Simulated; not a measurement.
Input:

Starting cell, HfSi2 (C49 type, space group Cmcm):

```yaml
crystal:
  lattice:
    - [1.82509, -7.17553, 0.00000]
    - [1.82509, 7.17553, 0.00000]
    - [0.00000, 0.00000, 3.63517]
  atoms:
    - { symbol: Si, position: [0.94477, 0.05523, 0.75000] }
    - { symbol: Si, position: [0.05523, 0.94477, 0.25000] }
    - { symbol: Si, position: [0.24986, 0.75014, 0.75000] }
    - { symbol: Si, position: [0.75014, 0.24986, 0.25000] }
    - { symbol: Hf, position: [0.60475, 0.39525, 0.75000] }
    - { symbol: Hf, position: [0.39525, 0.60475, 0.25000] }
```

In each cell atom 6 (Hf, nearest neighbour Si at 2.672 Å; its periodic images, 3.6 Å or more away, move with it) moves by s·(1.000, 0.000, 0.000) (along Cartesian x), the rest being held.

Calculation: PBEsol (plane waves to 420 eV, PAW, scalar-relativistic). k mesh 11×11×10 (Γ-centred), Fermi-Dirac smearing 0.05 eV. The energy includes the smearing's −TS. With partly filled bands, energies and forces of such displacements shift with the k mesh and the smearing. HfSi2 is run without spin polarisation. HfSi2 was relaxed with its symmetry unable to fall. Relaxed HfSi2 has the space group of a phase filed in the COD or a table of measured cells, and wasn't matched to it further. Spin-orbit coupling is left out, though Hf is heavy. The PAW data are the program's earlier set. ΔE is measured from the undisplaced structure.

The scan covers s from -0.800 to 0.800 Å in 11 points.

Is this a single well or a double well?

A single well with its minimum at or next to zero displacement.

Is the energy the same for equal positive and negative displacements?

Even: the same for both signs. With its periodic images moving along, the atom's site symmetry in this cell is mm2.

What is the force constant k = d²E/ds² of this move at s = 0?

13.7 eV/Å².

(For displaced atoms, the force is minus the slope of the energy, and its curvature is a force constant, which sets phonon frequencies.)
